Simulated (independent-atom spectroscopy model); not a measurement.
Model calculation of the refractive index n = 1 − δ + i β from Henke atomic scattering factors, independent atoms; the tables cover 30 eV to 30 keV.

The intended calculation: Li₅Fe₂Cu₃O₁₀, density 4.318 g/cm³, photon energy 1253.6 eV.

Q: The run returned δ = 5.085e-01 and β = 1.584e-01. What was wrong with the input?

A: The density was typed in kg/m³, 1000 times too large, and δ and β scale with it. The sound input gives δ = 5.085e-04 and β = 1.584e-04. The typed input was:

```yaml
formula: Li5Fe2Cu3O10
density: 4318   # g/cm3
photon_energy: 1253.6   # eV
```
